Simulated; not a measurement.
# The Cs–Gd–Bi system

Level of theory: DFT PBE, scalar-relativistic, plane waves, PAW. Settings: cutoff 420 eV, Γ-centred meshes spaced at most about 0.3 Å⁻¹, and about 0.25 Å⁻¹ or finer for metals (2π included), Gaussian smearing. Spin is collinear in cells that carry moments; the others ran without spin or lost their moments.

Energies over the elements count from the elements' standard structures at the same level, with no fitted energy shifts.

These are static total energies at zero pressure. The k mesh leaves some 4 meV/atom of noise in the energy of each metallic cell. These runs have no spin–orbit coupling, which can matter for Bi. Kohn–Sham gaps at this level usually fall short of measured ones. The missing spin–orbit coupling can work the other way here. The 4f shell of Gd is treated without a Hubbard U, which places its levels poorly. The magnetic state reached may not be the lowest.

Database cells and invented structures were relaxed alike (other known phases may be missing); the table has the lowest at each composition. Materials Project cells can be hypothetical. The lowest database cells of Cs (-0.003) and Bi (-0.002) lie slightly below the reference, and the hull starts from those values.

```csv
phase,lowest structure,reached from,V (Å³/atom),ΔE_f (eV/atom),above hull (eV/atom),gap on mesh (eV),sum of site moments (μB/atom)
Cs2Gd,P4/mmm (No. 123),Ga2Cu type (P4/mmm),70.4,0.530,0.531,0.00,2.58
CsGd2,R-3m (No. 166),"CeAl2 type (Fd-3m), changed on relaxing",48.6,0.626,0.627,0.00,2.43
Cs3Bi,Fm-3m (No. 225),a Materials Project cell,53.7,-0.326,0.000,0.21,-
Cs3Bi2,C2/c (No. 15),a measured cell (COD),54.4,-0.360,0.011,0.00,-
CsBi,P2_1/c (No. 14),a Materials Project cell,53.1,-0.402,0.000,0.32,-
GdBi,Fm-3m (No. 225),a Materials Project cell,32.8,-0.929,0.000,0.00,3.45
CsBi2,Fd-3m (No. 227),a Materials Project cell,39.4,-0.341,0.000,0.00,-
CsBi3,Pm-3m (No. 221),Cu3Au (L1_2) type (Pm-3m),36.1,0.055,0.310,0.00,-
CsGdBi3,Pm-3m (No. 221),Ca3AuN type (Pm-3m),46.1,0.985,1.561,0.00,1.33
```

On the hull of the phases computed: Cs3Bi, CsBi, GdBi, CsBi2. The deepest is GdBi at -0.929 eV/atom.

Cs3Bi2 in this cell would release 11 meV/atom by parting into 60.0 % CsBi + 40.0 % Cs3Bi (shares of atoms). It is a compound on record, and a margin this small is within the functional's error. CsBi3 in this cell would release 0.31 eV/atom by parting into 25.0 % Bi + 75.0 % CsBi2 (shares of atoms). Cs2Gd in this cell would release 0.53 eV/atom by parting into 66.7 % Cs + 33.3 % Gd (shares of atoms). Some structure types and database cells were kept out of the candidates from the start, so a known form may be missing.
